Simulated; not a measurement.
The relaxed structure here is a generated cell of HgTe: the first start was made by placing the elements on the sites of a structure type, and the end was not matched to a known phase here, so it may be hypothetical. Known forms of HgTe include space group No. 216.

A relaxed structure of HgTe. Space group P4₂/mmc (No. 131). Method: PBE (plane waves to 420 eV, PAW, scalar-relativistic).

```cif
data_Hg2Te2
_chemical_formula_sum 'Hg2 Te2'
_space_group_name_H-M_alt 'P 1'
_space_group_IT_number 1
_cell_length_a 4.43317
_cell_length_b 4.43317
_cell_length_c 7.90429
_cell_angle_alpha 90.000
_cell_angle_beta 90.000
_cell_angle_gamma 90.000
loop_
_space_group_symop_operation_xyz
  'x, y, z'
loop_
_atom_site_label
_atom_site_type_symbol
_atom_site_fract_x
_atom_site_fract_y
_atom_site_fract_z
_atom_site_occupancy
Hg1 Hg 0.00000 0.50000 0.00000 1
Hg2 Hg 0.50000 0.00000 0.50000 1
Te1 Te 0.00000 0.00000 0.25000 1
Te2 Te 0.00000 0.00000 0.75000 1
```

```json
{
 "volume_per_atom": "38.84 Å³",
 "density": "7.02 g/cm³",
 "band_gap": "no gap (metallic)",
 "Density of states at the Fermi level": "about 0.63 states/eV/atom (0.05 eV Fermi–Dirac broadening, 11×11×6 k-mesh)",
 "shortest_distances": "Hg–Te 2.97 Å",
 "k-mesh": "11×11×6"
}
```

Band energies at high-symmetry points (eV from the Fermi level; labels of this space group; no spin-orbit coupling), from −5 eV up to 5.0 eV:

```tsv
point	energies
Γ	-1.83 -1.83 -1.82 -1.10 -0.02 -0.02 1.69 3.35 4.03 4.03 4.49
X	-4.72 -2.78 -1.40 -0.57 -0.14 0.04 0.18 3.75 4.59 4.73
M	-4.70 -4.70 -3.78 -2.62 -2.62 0.72 0.80 0.80 0.85 2.68 4.40 4.89
Z	-4.39 -4.39 -1.47 -1.47 -0.64 -0.64 0.92 0.92 3.59 3.59
R	-3.39 -3.36 -2.79 -1.36 -0.07 1.08 1.65 1.96 4.01 4.75
A	-4.72 -4.72 -2.71 -2.71 -1.83 -1.83 1.33 1.33 1.51 1.51 4.83 4.83
```

No spin polarisation in the result.

The run could not lose the symmetry of its start, so the end can be a saddle point.

All atoms sit on sites fixed by symmetry, so only the cell could relax.
